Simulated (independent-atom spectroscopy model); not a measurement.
Calculated: specular X-ray reflectivity by Parratt recursion with Névot-Croce roughness and Henke factors; no beam divergence or background; θ is the grazing angle of incidence, not 2θ. Photon energy 8047.8 eV (λ = 1.5406 Å).

Question: A film of TiSi₂ lies on Si (density 2.33 g/cm³, roughness 0.2 nm). What thickness, density and surface roughness give this curve?

(θ (°), log₁₀ R): (0.070, -0.01), (0.090, -0.01), (0.110, -0.02), (0.130, -0.02), (0.150, -0.03), (0.170, -0.03), (0.190, -0.04), (0.210, -0.05), (0.230, -0.06), (0.250, -0.08), (0.270, -0.13), (0.290, -0.32), (0.310, -0.88), (0.330, -0.80), (0.350, -1.35), (0.370, -1.48), (0.390, -1.28), (0.410, -1.55), (0.430, -2.16), (0.450, -1.93), (0.470, -1.75), (0.490, -1.95), (0.510, -2.51), (0.530, -2.57), (0.550, -2.21), (0.570, -2.21), (0.590, -2.55), (0.610, -3.19), (0.630, -2.84), (0.650, -2.55), (0.670, -2.61), (0.690, -3.03), (0.710, -3.72), (0.730, -3.17), (0.750, -2.89), (0.770, -2.96), (0.790, -3.39), (0.810, -4.26), (0.830, -3.53), (0.850, -3.21), (0.870, -3.26), (0.890, -3.67), (0.910, -4.84), (0.930, -3.94), (0.950, -3.53), (0.970, -3.53), (0.990, -3.88), (1.010, -5.11), (1.030, -4.40), (1.050, -3.85)

Answer: The curve was made with thickness 40.8 nm, density 3.98 g/cm³ and roughness 0.96 nm. In a fit the fringe spacing fixes the thickness, the fringe contrast, and the critical angle where the film's is the higher one, the density, and the decay at high angle the roughness. Three successive clear minima on this grid, from 0.81° to 1.01°, give λ/(2Δsin θ) ≈ 44 nm without a refraction correction.
